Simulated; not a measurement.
GaBiN2 (P3m1) was relaxed and computed twice (plane waves, PAW), once with PBE and once with PBEsol.

```csv
,run 1,run 2
cell,"a = 3.3656 Å, b = 3.3656 Å, c = 6.7175 Å, α = 90.00°, β = 90.00°, γ = 120.00°","a = b = 3.3267 Å, c = 6.5484 Å, α = β = 90.00°, γ = 120.00°"
ΔH_f (eV/atom),0.37,0.26
```

Question: Which run used which functional?

Answer: Run 1 is PBE, run 2 is PBEsol.

Typed or built starts, not in the databases checked: GaBiN2, P3m1 (Bi on 1b, N on 1b, Ga on 1c, N on 1c). All cells were relaxed under the symmetry of their starts (and spin orders); stability against distortions was not tested throughout. Scalar-relativistic: spin–orbit coupling is off unless named, which matters more the heavier the elements.

Potentials: the earlier of the program's two PAW sets. The files were generated under PBE; for other functionals the program regenerates the frozen cores, and for LDA and PBEsol the local potential too.

The program is a plane-wave DFT code.

Formation energies count from the lowest solids of the elements computed at the same level, not from gases.
